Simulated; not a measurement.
Formation energy of PaS (CsCl-type structure)

Level of theory: DFT, PBE, scalar-relativistic, collinear spin; plane waves to 420 eV with PAW datasets, 10×10×10 k-mesh, Gaussian smearing of 0.05 eV. The datasets are the program's generated set soft_2.

This is a trial structure: such lanthanide and actinide compounds mostly take the rock-salt structure.

It takes space group Pm-3m (No. 221, cubic). Conventional cell: a = 3.398 Å, b = 3.398 Å, c = 3.398 Å, α = 90.00°, β = 90.00°, γ = 90.00°. Around Pa (site symmetry m-3m) lie 8 S at 2.94 Å. S (site symmetry m-3m) is surrounded by 8 Pa at 2.94 Å. (Neighbours are counted to 15 % beyond the shortest distance.)

The elements were computed in their standard states with the same datasets, cutoff and functional (metals past bismuth relaxed, though not below 94.5 % of their measured volumes, the rest of the way estimated from pressure and bulk modulus). Total energies depend on the potentials used, so only differences within one code and one set of settings carry meaning.

Energy of the relaxed cell (2 atoms, smearing extrapolated to zero): -14552.227 eV. Elements, in eV/atom: Pa -13647.811, S -902.059.

Question: What is the formation energy?

Answer: [-14552.227 − (1 × -13647.811 + 1 × -902.059)] / 2 = -1.18 eV/atom, or -114 kJ per mole of atoms.

The value is for 0 K, without zero-point energy. Uncorrected semilocal values for oxides, chalcogenides and halides often miss by tenths of an eV an atom. A negative value shows stability against the elements alone, not against other compounds or structures.

The calculation's cell holds 19 valence electrons, an odd number. Without magnetic order each band takes two, so one stays part-filled and the crystal must be a metal. (Only strong correlation, outside this picture, could make a Mott insulator of it.)

No spin–orbit coupling, a notable omission for heavy elements.

Run times: 8 of the runs behind this (inputs of 2 atoms) took 20 to 44 s of wall time each (median 24 s), on 2 threads (processor not recorded). The program was a development build.
